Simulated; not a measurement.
## ThF2 in the CdI2-type structure: a workflow

The computed numbers are results of PBE, scalar-relativistic (no spin polarisation) in a plane-wave PAW code at 420 eV, 12×12×6 k-mesh, Gaussian smearing of 0.05 eV; PAW files: the program's generated set soft_2.

This is a trial structure made by placing the elements on a prototype's sites, so it needn't be the stable form.

The first cell:

```
CELL_PARAMETERS angstrom
3.41662 0.00000 0.00000
-1.70831 2.95888 0.00000
0.00000 0.00000 5.66804
ATOMIC_POSITIONS crystal
Th 0.00000 0.00000 0.00000
F 0.33333 0.66667 0.28620
F 0.66667 0.33333 0.71380
```

The first steps of the search for zero pressure:

| run | level | k-mesh | kind | V (Å³/atom) | P (GPa) | gap on the mesh (eV) |
| --- | --- | --- | --- | --- | --- | --- |
| 1 | PBE | 6×6×4 | shape and atoms relaxed, volume fixed | 19.10 | 0.3 | metal |
| 2 | PBE | 6×6×4 | shape and atoms relaxed, volume fixed | 19.50 | 0.1 | metal |

(1) At which volume does PBE reach zero pressure?

Answer:

(1) 20.03 Å³/atom, about 4.9 % over the start.

The steps that followed:

| run | level | k-mesh | kind | V (Å³/atom) | P (GPa) | E − E(final) (meV/atom) | gap on the mesh (eV) |
| --- | --- | --- | --- | --- | --- | --- | --- |
| 3 | PBE | 6×6×4 | shape and atoms relaxed, volume fixed | 19.90 | 0.0 | – | metal |
| 4 | PBE | 12×12×6 | shape and atoms relaxed, volume fixed | 19.90 | 0.2 | 0.1 | metal |
| 5 | PBE | 12×12×6 | shape and atoms relaxed, volume fixed | 19.98 | 0.1 | 0.0 | metal |
| 6 | PBE | 12×12×6 | shape and atoms relaxed, volume fixed | 20.03 | 0.0 | 0.0 | metal |

Cell and atoms are those of this level's equilibrium.

The final structure (symmetry read at 0.01 Å). It takes space group P-3m1 (No. 164, trigonal). The conventional cell has a = 3.371 Å, b = 3.371 Å, c = 6.105 Å, α = 90.00°, β = 90.00°, γ = 120.00°. Th (site symmetry -3m) has 6 F at 2.51 Å as nearest neighbours. F (site symmetry 3m) has 3 Th at 2.51 Å as nearest neighbours. (Neighbours are counted to 15 % beyond the shortest distance.)

```tsv
atom	site	symmetry	x	y	z
Th	1a	-3m.	0.0000	0.0000	0.0000
F	2d	3m.	0.3333	0.6667	0.2601
```

At the final geometry the gap, band path included, is zero (metallic). Against the elements' standard states, run alike and uncorrected, the formation energy is -2.91 eV/atom. The runs in the table took roughly 2.1 core-minutes.

**Reading the result.**

A formal count (Th⁴⁺, F⁻) leaves 2 electrons a formula unit beyond the anions' closed shells. They go into the bands above the anion p states, which fits the metal found.

These numbers lack spin–orbit coupling. Compounds of this kind are often insulators, so the metal found may come from the functional, which lacks a U or exact exchange, or from the structure.
